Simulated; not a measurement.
CaO:
```
CELL_PARAMETERS angstrom
      0.00000     2.35368     2.35368
      2.35368     0.00000     2.35368
      2.35368     2.35368     0.00000
ATOMIC_POSITIONS crystal
  Ca 0.00000 0.00000 0.00000
  O  0.50000 0.50000 0.50000
```

x, y and z are the axes in which the lattice vectors are written.

Question: Give the high-frequency dielectric tensor and the Born effective charge tensors of the independent atoms from DFPT, plane-wave PAW LDA.

Answer: 
ε∞:
```
3.88  0.00  0.00
0.00  3.88  0.00
0.00  0.00  3.88
```
Z* of atom 1 (Ca), rows: field, columns: displacement, in e:
```
2.37  0.00  0.00
0.00  2.37  0.00
0.00  0.00  2.37
```
Z* of atom 2 (O), rows: field, columns: displacement, in e:
```
-2.37   0.00   0.00
 0.00  -2.37   0.00
 0.00   0.00  -2.37
```

Space group Fm-3m (rock salt). Symmetry was held in the LDA relaxation; phonons on a q-mesh show no instability.

Potentials: the earlier of the program's two PAW sets. The files were generated under PBE; for other functionals the program regenerates the frozen cores, and for LDA and PBEsol the local potential too.
